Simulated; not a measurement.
Question: Each is relaxed and computed with DFT-r²SCAN with PAW potentials. Which is the only one with a gap?
A. TiO2, C2/m (Pearson symbol mS24)
B. TiC, rock salt
C. TiSi2, Fddd (Ti on 8b, Si on 16f)
D. TiSi, Pnma (Ti on 4c, Si on 4c)

Answer: A, TiO2, C2/m (Pearson symbol mS24). TiO2: gap 3.20 eV (indirect); TiSi2: metal; TiSi: metal; TiC: metal. Not the usual ambient phase: TiO2, C2/m (Pearson symbol mS24). Standing as an ambient phase not checked: TiSi, Pnma (Ti on 4c, Si on 4c). All cells were relaxed under the symmetry of their starts (and spin orders); stability against distortions was not tested throughout. Rows with no word on spin ran without spin polarisation.

Potentials: the earlier of the program's two PAW sets. The files were generated under PBE; for other functionals the program regenerates the frozen cores, and for LDA and PBEsol the local potential too.
